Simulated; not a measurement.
In₂HgTe₄ in space group I-4 (No. 82; In on 2d, In on 2b, Hg on 2a, Te on 8g), DFT-PBEsol with PAW potentials, all energies at zero smearing, with the estimated change up to a 700 eV cutoff added, with one set of potentials and settings (totals compare only within such a set). Cell of 7 atoms (2 In, 1 Hg, 4 Te): -52326.693 eV.

```json
[
 {"element": "In", "reference phase": "I4/mmm, 1 atoms in the cell", "E (eV/atom)": "-5525.4106"},
 {"element": "Hg", "reference phase": "R-3m, 1 atoms in the cell", "E (eV/atom)": "-13668.0149"},
 {"element": "Te", "reference phase": "P3_121, 3 atoms in the cell", "E (eV/atom)": "-6901.5142"}
]
```

Formation energy per atom, worked out: (-52326.693 − 2×(-5525.4106) − 1×(-13668.0149) − 4×(-6901.5142))/7 = -0.257 eV/atom (-25 kJ per mol of atoms), at 0 K, without zero-point energy or fitted corrections.

The workflow started from a Materials Project entry (that database holds measured and hypothetical structures alike); the Crystallography Open Database files this formula in space group No. 82, but the cells were not matched. Its standing as an ambient phase is unchecked. The PBEsol relaxation kept the symmetry of its start; its stability against distortions is not shown here. The references are the lowest solids computed at this level, not always the standard phases. Scalar-relativistic: spin–orbit coupling is off unless named, which matters more the heavier the elements.

Potentials: the later of the program's two PAW sets.
